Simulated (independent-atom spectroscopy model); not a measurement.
Calculated for a thin film: kinematic factor at the mean atomic weight, Rutherford cross section in the laboratory frame with L'Ecuyer screening, area = atoms × cross section. Energy loss, isotope splitting and nuclear resonances are left out, resolution is ideal, and atoms about as light as the ion give no peak. Conditions: 2 MeV ⁴He ions, scattering angle 165°.

Question: Which composition gives this spectrum?

```csv
energy (keV),relative intensity
1138,4.1
1531,15.8
1820,100.0
```

In this model the signal per atom, relative to the largest, is 0.0413 for the peak at 1138, 0.158 for the peak at 1531, 1.00 for the peak at 1820.

A. ErCoSi
B. ErCo₉Si₂
C. Er₂CoSi₂
D. Er₃CoSi₃

Answer: A. Assignments: 1138 Si, 1531 Co, 1820 Er. Intensity over signal per atom gives Si 4.1/0.0413 ≈ 100, Co 15.8/0.158 ≈ 100, Er 100.0/1.00 ≈ 100, in the ratio 1 : 1 : 1.
